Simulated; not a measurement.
Mn started on a Ge site in diamond Ge, 64 atoms, charge +1

These are results of DFT, r2SCAN, PAW, plane waves, not measurements.

The input as it was run:

```yaml
crystal:
  lattice:
    - [11.351184, 0.000000, 0.000000]
    - [0.000000, 11.351184, 0.000000]
    - [0.000000, 0.000000, 11.351184]
  atoms:
    - { symbol: Ge, position: [0.000198, 0.000630, 0.000931] }
    - { symbol: Ge, position: [0.999556, 0.999872, 0.502239] }
    - { symbol: Ge, position: [0.999669, 0.501760, 0.000116] }
    - { symbol: Ge, position: [0.999679, 0.499871, 0.500641] }
    - { symbol: Ge, position: [0.501647, 0.999914, 0.000212] }
    - { symbol: Ge, position: [0.499888, 0.999917, 0.500653] }
    - { symbol: Ge, position: [0.499869, 0.499783, 0.000497] }
    - { symbol: Ge, position: [0.124560, 0.126171, 0.125194] }
    - { symbol: Ge, position: [0.123876, 0.124758, 0.625600] }
    - { symbol: Ge, position: [0.123591, 0.626010, 0.124229] }
    - { symbol: Ge, position: [0.124111, 0.625561, 0.625067] }
    - { symbol: Ge, position: [0.624932, 0.124883, 0.124524] }
    - { symbol: Ge, position: [0.624854, 0.124829, 0.625309] }
    - { symbol: Ge, position: [0.624514, 0.625548, 0.124658] }
    - { symbol: Ge, position: [0.619087, 0.619611, 0.619708] }
    - { symbol: Ge, position: [0.250786, 0.250830, 0.001359] }
    - { symbol: Ge, position: [0.249678, 0.249708, 0.502521] }
    - { symbol: Ge, position: [0.250547, 0.750164, 0.000421] }
    - { symbol: Ge, position: [0.250777, 0.749654, 0.501247] }
    - { symbol: Ge, position: [0.750014, 0.250596, 0.000376] }
    - { symbol: Ge, position: [0.749709, 0.250690, 0.501549] }
    - { symbol: Ge, position: [0.750496, 0.750390, 0.000401] }
    - { symbol: Ge, position: [0.749120, 0.748896, 0.504409] }
    - { symbol: Ge, position: [0.374784, 0.375995, 0.126388] }
    - { symbol: Ge, position: [0.375810, 0.375713, 0.622597] }
    - { symbol: Ge, position: [0.374162, 0.876314, 0.125193] }
    - { symbol: Ge, position: [0.375832, 0.874515, 0.626091] }
    - { symbol: Ge, position: [0.874776, 0.375213, 0.125251] }
    - { symbol: Ge, position: [0.873719, 0.376778, 0.626247] }
    - { symbol: Ge, position: [0.874439, 0.875626, 0.125232] }
    - { symbol: Ge, position: [0.874238, 0.875173, 0.625223] }
    - { symbol: Ge, position: [0.250117, 0.001173, 0.250984] }
    - { symbol: Ge, position: [0.250530, 0.999986, 0.750768] }
    - { symbol: Ge, position: [0.249313, 0.501899, 0.250136] }
    - { symbol: Ge, position: [0.251032, 0.501058, 0.749506] }
    - { symbol: Ge, position: [0.749993, 0.000083, 0.251333] }
    - { symbol: Ge, position: [0.750201, 0.999770, 0.750987] }
    - { symbol: Ge, position: [0.748907, 0.501152, 0.251762] }
    - { symbol: Ge, position: [0.749058, 0.503664, 0.749666] }
    - { symbol: Ge, position: [0.374819, 0.126640, 0.375386] }
    - { symbol: Ge, position: [0.374497, 0.125536, 0.875652] }
    - { symbol: Ge, position: [0.374957, 0.623164, 0.375327] }
    - { symbol: Ge, position: [0.376036, 0.626299, 0.874207] }
    - { symbol: Ge, position: [0.875316, 0.125523, 0.374851] }
    - { symbol: Ge, position: [0.874685, 0.125447, 0.875017] }
    - { symbol: Ge, position: [0.873776, 0.626353, 0.376335] }
    - { symbol: Ge, position: [0.874361, 0.625366, 0.874699] }
    - { symbol: Ge, position: [0.000723, 0.251132, 0.251202] }
    - { symbol: Ge, position: [0.999939, 0.250793, 0.750580] }
    - { symbol: Ge, position: [0.999921, 0.750447, 0.251161] }
    - { symbol: Ge, position: [0.999854, 0.750578, 0.750855] }
    - { symbol: Ge, position: [0.501968, 0.249970, 0.250501] }
    - { symbol: Ge, position: [0.500909, 0.250976, 0.749948] }
    - { symbol: Ge, position: [0.500651, 0.749946, 0.251116] }
    - { symbol: Ge, position: [0.503702, 0.749052, 0.749642] }
    - { symbol: Ge, position: [0.125585, 0.376021, 0.375652] }
    - { symbol: Ge, position: [0.124873, 0.375054, 0.875508] }
    - { symbol: Ge, position: [0.124665, 0.876157, 0.375145] }
    - { symbol: Ge, position: [0.124456, 0.875556, 0.875285] }
    - { symbol: Ge, position: [0.622246, 0.375776, 0.376851] }
    - { symbol: Ge, position: [0.625529, 0.376840, 0.874367] }
    - { symbol: Ge, position: [0.625511, 0.874459, 0.376650] }
    - { symbol: Ge, position: [0.624577, 0.874939, 0.874995] }
    - { symbol: Mn, position: [0.496436, 0.498039, 0.497120], spin: 6 }
  symmetry: { detect: false }
kpoints:
  mp_grid: { grid: [1, 1, 1], shift: [0.25, 0.25, 0.25] }
hamiltonian:
  xc: r2scan
total_charge: 1
magnetization:
  spin_polarized: true
scf:
  occupations: { method: fermi_dirac, width: 0.01 }
output:
  forces: true
  eigenvalues: true
  populations: true
  charged_corrections: { epsilon: 16 }
  eigenstates: { kpoints: [[0.25, 0.25, 0.25]], e_range: [-6.0, 6.0], localisation: true }
```

Launch command:

```sh
dft run in.yaml --threads 11 --pin off --max-ram 112100MiB --runs-dir r --events-out ev --progress --plain --backend cuda --devices 0, --max-vram 75GiB
```

Output (machine lines and repeated set-up lines are left out; […] marks rows cut from tables):

```
Pseudopotentials: kind: paw
Functional definition: r2SCAN
  parameter k0 = 0.174
  parameter k1 = 0.065
  parameter a1 = 4.9479
  exchange = r2scan_x(k0 = k0, k1 = k1, a1 = a1)
  correlation = r2scan_c
Crystal: 64 atoms, lattice volume = 1462.593 Å³
Basis set: ecut = 500 eV, 37193 PW (Γ), exchange–correlation on 360×360×360 points (64 copies of the dense FFT grid, shifted against one another)
Bands: 542, of which v1, the nominal top of the filled ones, is band 448 counted from 1 (447 counted from 0)
Symmetry: 1 space group operations
k-points: 1
Non-local potential: Ge, projectors of the file, l = 0: 2, l = 1: 2, l = 2: 3, l = 3: 1
Non-local potential: Mn, projectors of the file, l = 0: 3, l = 1: 2, l = 2: 3, l = 3: 1
PAW form: soft (Blöchl's): semilocal exchange-correlation on the pseudo side does not see the compensation charge
PAW frozen core: Ge, regenerated for the run's functional (the file was generated under x = pbe(κ = 0.804, μ = 0.2195149727645171), c = pbe(β = 0.06672455060314922))
PAW frozen core: Mn, regenerated for the run's functional (the file was generated under x = pbe(κ = 0.804, μ = 0.2195149727645171), c = pbe(β = 0.06672455060314922))
PAW one-centre angular grid: Ge, 590 points (default); XC on 160 Gauss nodes
PAW one-centre angular grid: Mn, 590 points (default); XC on 160 Gauss nodes
Initial density: superposition of atomic densities (chi_scale 0.1, normalization cell, long waves kept (reshape's long-wave potential 0.20 eV rms))
Starting moments: Σ|m| = 6 μB on 1 of 64 sites
Initial wavefunctions: pseudopotential atomic-orbital guess
Functional: x = r2scan, c = r2scan; τ floored in thin density (d = 2e-4 eV/Å³)
SCF iter   1: F=—  HF=-274993.442792 eV  |F-HF|=—  |Δ(HF+E_count)|=         —  Δρ=2.44e-2 (↑1.92e-2 ↓2.44e-2)  dr2=4.15e1  dr2_τ=7.41e-2  dr2_m=3.13e-1  M=4.000 μB ∫|m|=5.057 μB  β_m=1.00  ethr=3.10e-3  ⟨swp⟩=5.5  Hψ=3492  notcnv=0  defer=38
Mixer restart at iter 1: flushing history
preconditioner: auto → Resta (q_TF=auto, 2.514 Å⁻¹)  ε∞=2.6  [insulator: Δε(μ)=0.044 eV  Ē_g=23.189 eV  σ=0.010 eV  W_gap=0.80  n_scr=388 (ndim 8)  ℏωp=28.9 eV  f_vac=0.000  D(μ)=17.96/eV (n_scr^D=80)  ε∞_Penn≈2.6]
spin=Collinear: Resta preconditioning applied to the charge; magnetization (m = ρ↑ − ρ↓) channel mixes plain (no charge-response kernel on spin).
SCF iter   2: F=—  HF=-274992.116781 eV  |F-HF|=—  |Δ(HF+E_count)|=    1.33e0  Δρ=1.39e-2 (↑1.39e-2 ↓1.39e-2)  dr2=9.11e0  dr2_τ=1.93e-2  dr2_m=4.48e-2  M=4.000 μB ∫|m|=5.543 μB  β_m=1.00  ethr=3.10e-3  ⟨swp⟩=3.0  Hψ=2161  notcnv=0  defer=176  κ⁻¹=1.0e0(r=1)
SCF iter   3: F=—  HF=-274992.795543 eV  |F-HF|=—  |Δ(HF+E_count)|=   6.79e-1  Δρ=1.01e-2 (↑1.01e-2 ↓1.01e-2)  dr2=5.06e0  dr2_τ=7.44e-3  dr2_m=2.55e-3  M=4.000 μB ∫|m|=5.808 μB  β_m=1.00  ethr=1.02e-3  ⟨swp⟩=2.0  Hψ=1259  notcnv=0  defer=176  κ⁻¹=2.7e-2(r=2)
SCF iter   4: F=—  HF=-274993.543894 eV  |F-HF|=—  |Δ(HF+E_count)|=   7.48e-1  Δρ=1.59e-3 (↑1.58e-3 ↓1.59e-3)  dr2=2.14e-1  dr2_τ=5.12e-4  dr2_m=5.98e-3  M=4.000 μB ∫|m|=6.077 μB  β_m=1.00  ethr=5.64e-4  ⟨swp⟩=3.0  Hψ=1996  notcnv=0  defer=176  κ⁻¹=2.4e-3(r=3)
SCF iter   5: F=—  HF=-274993.553446 eV  |F-HF|=—  |Δ(HF+E_count)|=         —  Δρ=9.38e-4 (↑9.38e-4 ↓8.34e-4)  dr2=4.20e-2  dr2_τ=1.29e-4  dr2_m=2.12e-3  M=4.000 μB ∫|m|=5.795 μB  β_m=1.00  ethr=2.39e-5  ⟨swp⟩=2.5  Hψ=2079  notcnv=0  defer=176  κ⁻¹=2.4e-3(r=3)
SCF iter   6: F=—  HF=-274993.573057 eV  |F-HF|=—  |Δ(HF+E_count)|=   1.96e-2  Δρ=6.53e-4 (↑6.53e-4 ↓6.03e-4)  dr2=1.72e-2  dr2_τ=6.41e-5  dr2_m=2.07e-4  M=4.000 μB ∫|m|=5.729 μB  β_m=1.00  ethr=4.68e-6  ⟨swp⟩=2.0  Hψ=1301  notcnv=0  defer=176  κ⁻¹=2.3e-4(r=4)
SCF iter   7: F=—  HF=-274993.602373 eV  |F-HF|=—  |Δ(HF+E_count)|=   2.93e-2  Δρ=3.23e-4 (↑3.23e-4 ↓3.13e-4)  dr2=4.60e-3  dr2_τ=1.52e-5  dr2_m=3.01e-5  M=4.000 μB ∫|m|=5.676 μB  β_m=1.00  ethr=1.92e-6  ⟨swp⟩=2.0  Hψ=1992  notcnv=0  defer=176  κ⁻¹=2.1e-5(r=5)
SCF iter   8: F=—  HF=-274993.611598 eV  |F-HF|=—  |Δ(HF+E_count)|=   9.23e-3  Δρ=1.57e-4 (↑1.55e-4 ↓1.57e-4)  dr2=1.06e-3  dr2_τ=3.42e-6  dr2_m=7.45e-5  M=4.000 μB ∫|m|=5.688 μB  β_m=1.00  ethr=5.13e-7  ⟨swp⟩=2.0  Hψ=1991  notcnv=0  defer=176  κ⁻¹=5.7e-6(r=6)
SCF iter   9: F=—  HF=-274993.612659 eV  |F-HF|=—  |Δ(HF+E_count)|=   1.06e-3  Δρ=8.60e-5 (↑8.60e-5 ↓4.88e-5)  dr2=2.67e-4  dr2_τ=6.85e-7  dr2_m=2.53e-5  M=4.000 μB ∫|m|=5.685 μB  β_m=1.00  ethr=1.18e-7  ⟨swp⟩=2.0  Hψ=1987  notcnv=0  defer=176  κ⁻¹=2.8e-6(r=7)
SCF iter  10: F=—  HF=-274993.612745 eV  |F-HF|=—  |Δ(HF+E_count)|=   8.62e-5  Δρ=2.73e-5 (↑2.61e-5 ↓2.73e-5)  dr2=6.23e-5  dr2_τ=1.80e-7  dr2_m=4.42e-7  M=4.000 μB ∫|m|=5.689 μB  β_m=1.00  ethr=2.98e-8  ⟨swp⟩=2.0  Hψ=1980  notcnv=0  defer=176  κ⁻¹=5.5e-7(r=8)
SCF iter  11: F=—  HF=-274993.612821 eV  |F-HF|=—  |Δ(HF+E_count)|=   7.55e-5  Δρ=1.46e-5 (↑1.46e-5 ↓1.06e-5)  dr2=5.00e-6  dr2_τ=4.19e-8  dr2_m=6.79e-7  M=4.000 μB ∫|m|=5.687 μB  β_m=1.00  ethr=6.96e-9  ⟨swp⟩=2.0  Hψ=1985  notcnv=0  defer=176  κ⁻¹=7.0e-7(r=8)
SCF iter  12: F=—  HF=-274993.612833 eV  |F-HF|=—  |Δ(HF+E_count)|=   1.16e-5  Δρ=5.91e-6 (↑5.91e-6 ↓5.75e-6)  dr2=1.55e-6  dr2_τ=7.33e-9  dr2_m=2.31e-9  M=4.000 μB ∫|m|=5.686 μB  β_m=1.00  ethr=5.58e-10  ⟨swp⟩=2.0  Hψ=1980  notcnv=0  defer=176  κ⁻¹=1.1e-7(r=8)
SCF iter  13: F=—  HF=-274993.612838 eV  |F-HF|=—  |Δ(HF+E_count)|=   5.51e-6  Δρ=2.14e-6 (↑1.98e-6 ↓2.14e-6)  dr2=1.98e-7  dr2_τ=1.01e-9  dr2_m=3.32e-9  M=4.000 μB ∫|m|=5.685 μB  β_m=1.00  ethr=1.73e-10  ⟨swp⟩=2.0  Hψ=1980  notcnv=0  defer=176  κ⁻¹=1.7e-6(r=8)
SCF iter  14: F=—  HF=-274993.612838 eV  |F-HF|=—  |Δ(HF+E_count)|=   2.53e-7  Δρ=7.93e-7 (↑7.93e-7 ↓7.90e-7)  dr2=3.53e-8  dr2_τ=1.99e-10  dr2_m=3.17e-10  M=4.000 μB ∫|m|=5.686 μB  β_m=1.00  ethr=2.21e-11  ⟨swp⟩=2.0  Hψ=1980  notcnv=0  defer=176  κ⁻¹=6.5e-6(r=8)
SCF iter  15: F=-274993.612838 eV  HF=-274993.612838 eV  |F-HF|=3.03e-9  |Δ(HF+E_count)|=   2.08e-8  Δρ=4.70e-7 (↑4.70e-7 ↓3.69e-7)  dr2=1.74e-8  dr2_τ=6.46e-11  dr2_m=2.95e-10  M=4.000 μB ∫|m|=5.686 μB  ethr=3.94e-12  ⟨swp⟩=11.5  Hψ=6450  notcnv=0
SCF 1 converged in 15 iterations: F = -274993.612838 eV  dr2 = 1.74e-8
  greatest PAW one-centre occupation: 1.003 electrons in one spin orbital (limit 2), on the Mn atom at site 63 (counted from 0), in its partial waves of l = 1
this state was not tested for a lower state beside it, because the mixer in use, unlike msr1, does not test its closes by its own steps (another_mixer; see scf.mixing.algorithm and scf.lower_state_search)
NSCF: frozen V_eff on 1 k-points
SCF converged after 15 iterations
Magnetization: 4.0000 μB (450.0000 up, 446.0000 down)
Absolute magnetization: 5.7052 μB (∫|ρ↑−ρ↓|, with the PAW one-centre terms)
Spin contamination: 0.7027 ħ² per cell (⟨S²⟩ above its minimum at these occupations)
Per-site moments (μB) at R_I (Å): [(0.0011245249592093756, 1.0115177653206842), (-0.001964421575101131, 1.0071970657095508), (-0.00021021224574573023, 1.0064223721165309), (0.007359237814875156, 1.0125509702119069), (-0.001906117302527545, 1.0071971072099803), (0.009647306502400085, 1.0125022398840835), (0.007250359627580132, 1.012616326656261), (-0.002316510233695439, 1.0115177653206842), (0.0067
Free energy (F): -274993.612838 eV
Harris-Foulkes:  -274993.612838 eV  (|F-HF|=3.03e-9)
Internal energy: -274993.610583 eV  (E = F + TS)
E sigma→0 (E₀):  -274993.611711 eV
Entropy (-TS):   -0.002255 eV (-0.035 meV/atom)
Fermi energy:    7.855345 eV
--- Per-component energies (eV) ---
  E_band       = -10486.979352
  E_kinetic    = 7276.661651
  E_local      = -158716.350119  (includes V_loc(G=0)·N_el)
  E_nonlocal   = 26698.094943
  E_hartree    = 69622.118316
  E_xc         = -4449.702899
  E_vxc        = -4420.876472  (∫ρ·V_xc dr)
  E_paw        = -129455.017334  (= ΣΔE_a)
  E_vpaw       = -20819.564519  (= ΣTr[D̂ρ^β])
  E_aug_tail   = 0.001137  (compensation charges beyond the density's cutoff)
  E_vtau       = 250.812361  (kinetic-family band-sum trace: ∫τ·v_τ [+ j·A + Jᵃ·Aᵃ] dr)
  E_ewald      = -85900.729993
  E_core_change = -68.686286  (= ΣΔE_core)
  E_smearing   = -0.002255  (= −TS)
  E_closure    = -0.000000  (closes the sum)
  E_deformation_potential = 14.033702  (in the stress; not in F)
  Σ components = -274993.612838   (vs F -274993.612838, Δ=0.00e0)
--- Forces (eV/Å), atoms counted from 1 ---
  atom   1  Ge     0.01295068    -0.01849346     0.01952599
  atom   2  Ge     0.01126621    -0.02637937     0.00936536
  atom   3  Ge     0.01226987    -0.03635931     0.02313715
  atom   4  Ge     0.01569211    -0.01955009     0.00212741
  atom   5  Ge     0.00062415    -0.03222380     0.01624124
  atom   6  Ge     0.00894375    -0.01363620     0.00086435
  atom   7  Ge     0.00590710    -0.01903116     0.01389537
  atom   8  Ge    -0.01840002     0.00070788    -0.01876066
  atom   9  Ge    -0.01502443     0.02609831    -0.02066253
  atom  10  Ge    -0.01441485     0.02603900    -0.01760452
  atom  11  Ge    -0.01209474     0.01830728    -0.00848651
  atom  12  Ge    -0.01587861     0.02521937    -0.01426664
  atom  13  Ge    -0.01625419     0.00552009    -0.00255746
  atom  14  Ge    -0.00941399     0.02088674    -0.01128016
  atom  15  Ge     0.24343781     0.28948576     0.23990501
  atom  16  Ge     0.02405416    -0.00620594     0.00190911
  atom  17  Ge     0.02689375    -0.01580297     0.01131272
  atom  18  Ge     0.03058845    -0.01491434     0.02173317
  atom  19  Ge     0.01380930    -0.00567082    -0.00315508
  atom  20  Ge     0.02075841    -0.01412178     0.02144097
  atom  21  Ge     0.01718742    -0.00146465    -0.00890082
  atom  22  Ge     0.00701643    -0.01024532     0.01159045
  atom  23  Ge     0.00924738    -0.02748544     0.01418280
  atom  24  Ge    -0.00521402     0.01421935    -0.03131243
  atom  25  Ge    -0.26633309    -0.25343438     0.21925230
  atom  26  Ge    -0.02570886     0.00833037    -0.01714750
  atom  27  Ge    -0.01542829     0.01962175    -0.00484354
  atom  28  Ge    -0.02625423     0.01012449    -0.01438601
  atom  29  Ge    -0.00855702     0.01342828    -0.01885183
  atom  30  Ge    -0.00946453     0.01502489    -0.01147937
  atom  31  Ge    -0.00550215     0.02529774    -0.01773255
  atom  32  Ge     0.03356685    -0.01851386     0.02788634
  atom  33  Ge     0.02087819    -0.00637710     0.01765053
  atom  34  Ge     0.02794967    -0.01633075     0.03131826
  atom  35  Ge     0.03130770    -0.02149049     0.02684059
  atom  36  Ge     0.01110841    -0.00889481     0.01850835
  atom  37  Ge     0.01879025    -0.01264682     0.01898991
  atom  38  Ge     0.01772478    -0.03182139     0.02144292
  atom  39  Ge    -0.00214787    -0.01120194     0.01156107
  atom  40  Ge    -0.01096941     0.00192517    -0.01451239
  atom  41  Ge    -0.01751203     0.01612093    -0.02322730
  atom  42  Ge    -0.27334685     0.27306220    -0.27589229
  atom  43  Ge    -0.03300254     0.01639745    -0.00834585
  atom  44  Ge    -0.02215858     0.01934524    -0.01521202
  atom  45  Ge    -0.02575622     0.02902860    -0.01318657
  atom  46  Ge    -0.01276636     0.02487153    -0.00813343
  atom  47  Ge    -0.00697797     0.02659730    -0.00756983
  atom  48  Ge     0.00207960    -0.01254325     0.02661540
  atom  49  Ge     0.01973236    -0.02620991     0.02442510
  atom  50  Ge     0.01850754    -0.02487536     0.02716293
  atom  51  Ge     0.00810252    -0.01013201     0.01686944
  atom  52  Ge     0.01100906    -0.01872544     0.02745536
  atom  53  Ge    -0.00051538    -0.01118822     0.02440818
  atom  54  Ge    -0.00087690    -0.01029080     0.02344019
  atom  55  Ge     0.02258352    -0.03333616     0.00509302
  atom  56  Ge    -0.02518905     0.01353237    -0.01725141
  atom  57  Ge    -0.01304558     0.01363925    -0.02682877
  atom  58  Ge    -0.01175594     0.01203978    -0.03694960
  atom  59  Ge     0.00080889     0.01077144    -0.02086255
  atom  60  Ge     0.22386553    -0.25968929    -0.27843627
  atom  61  Ge    -0.01122550     0.00628640    -0.01167158
  atom  62  Ge    -0.01344275     0.02045399    -0.02138309
  atom  63  Ge    -0.00903374     0.03902435    -0.00599604
  atom  64  Mn     0.02503841     0.00783963     0.03073580
  max |Σ_I F_I| component: 3.97e-5 eV/Å
--- Charged-cell corrections in eV (Makov–Payne, q = +1.000 e, ε = 16.000) ---
  F (periodic)     = -274993.612838  (uncorrected; the corrections below are reported, never added to it)
  E_corr1          = +0.112477  (monopole, q²α_M/2εL)
  F Makov-Payne    = -274993.500361  (F + E_corr1; no measured alignment; for a localised charge, not one spread in a band: unchecked)
--- Band table (eV) ---
  k-point 0 ↑: bands = ["-76.7514", "-44.3002", "-44.2093", "-44.2050", "-17.2765", "-17.2754", "-17.2730", "-17.2719", "-17.2696", "-17.2686", "-17.2673", "-17.2666", "-17.2636", "-17.2622", "-17.2592", "-17.2574", "-17.2571", "-17.2551", "-17.2546", "-17.2544", "-17.2521", "-17.2513", "-17.2504", "-17.2498", "-17.2477", "-17.2467", "-17.2451", "-17.2421", "-17.2411", "-17.2410", "-17.2404", "-17 …
  k-point 0 ↓: bands = ["-71.6011", "-39.1675", "-39.1659", "-38.9979", "-17.2770", "-17.2750", "-17.2739", "-17.2720", "-17.2703", "-17.2695", "-17.2672", "-17.2667", "-17.2656", "-17.2650", "-17.2601", "-17.2585", "-17.2577", "-17.2559", "-17.2548", "-17.2545", "-17.2536", "-17.2524", "-17.2503", "-17.2503", "-17.2480", "-17.2468", "-17.2447", "-17.2421", "-17.2406", "-17.2403", "-17.2393", "-17 …
--- Löwdin populations: 64 sites ---
  site symbol       q [e]    m [muB]
     0     Ge     13.9618     0.0021
     1     Ge     13.9658    -0.0037
     2     Ge     13.9666    -0.0018
     3     Ge     13.9611     0.0134
     4     Ge     13.9659    -0.0036
     5     Ge     13.9601     0.0180
     6     Ge     13.9611     0.0132
     7     Ge     13.9565    -0.0065
     8     Ge     13.9578     0.0137
     9     Ge     13.9568     0.0172
    10     Ge     13.9609     0.0085
    11     Ge     13.9577     0.0139
    12     Ge     13.9608     0.0085
    13     Ge     13.9610     0.0086
    14     Ge     14.3206     0.0273
    15     Ge     13.9619     0.0166
    16     Ge     13.9645     0.0516
    17     Ge     13.9593     0.0071
    18     Ge     13.9521    -0.0030
    19     Ge     13.9598     0.0052
    20     Ge     13.9538    -0.0088
    21     Ge     13.9573     0.0050
    22     Ge     13.9447     0.0203
    23     Ge     13.9612     0.0147
    24     Ge     14.1799    -0.1820
    25     Ge     13.9545    -0.0222
    26     Ge     13.9614     0.0164
    27     Ge     13.9515    -0.0120
    28     Ge     13.9616     0.0129
    29     Ge     13.9587     0.0016
    30     Ge     13.9672     0.0280
    31     Ge     13.9631     0.0147
    32     Ge     13.9593     0.0075
    33     Ge     13.9655     0.0481
    34     Ge     13.9553    -0.0062
    35     Ge     13.9593     0.0076
    36     Ge     13.9586     0.0013
    37     Ge     13.9551    -0.0059
    38     Ge     13.9471     0.0137
    39     Ge     13.9617     0.0165
    40     Ge     13.9539    -0.0200
    41     Ge     14.1882    -0.1897
    42     Ge     13.9622     0.0147
    43     Ge     13.9539    -0.0205
    44     Ge     13.9592     0.0000
    45     Ge     13.9623     0.0149
    46     Ge     13.9657     0.0321
    47     Ge     13.9621     0.0166
    48     Ge     13.9597     0.0051
    49     Ge     13.9592     0.0072
    50     Ge     13.9575     0.0049
    51     Ge     13.9647     0.0516
    52     Ge     13.9541    -0.0088
    53     Ge     13.9523    -0.0031
    54     Ge     13.9448     0.0199
    55     Ge     13.9612     0.0147
    56     Ge     13.9513    -0.0120
    57     Ge     13.9545    -0.0224
    58     Ge     13.9588     0.0016
    59     Ge     14.1796    -0.1824
    60     Ge     13.9618     0.0130
    61     Ge     13.9616     0.0165
    62     Ge     13.9670     0.0281
    63     Mn     14.1099     3.9868
  spilling = 0.001613 (of n_electrons = 896.000000)
```

Absolute energies hang on the potentials; compare differences alone.

The atoms are those of an earlier PBEsol relaxation. One k point and one spin start were run, so the state needn't be the lowest, and an added charge can sit in a band of the host.

Time: 12 s of wall time on one NVIDIA H100 with 11 processor threads, on a host shared with other runs; peak host memory 4.2 GiB.
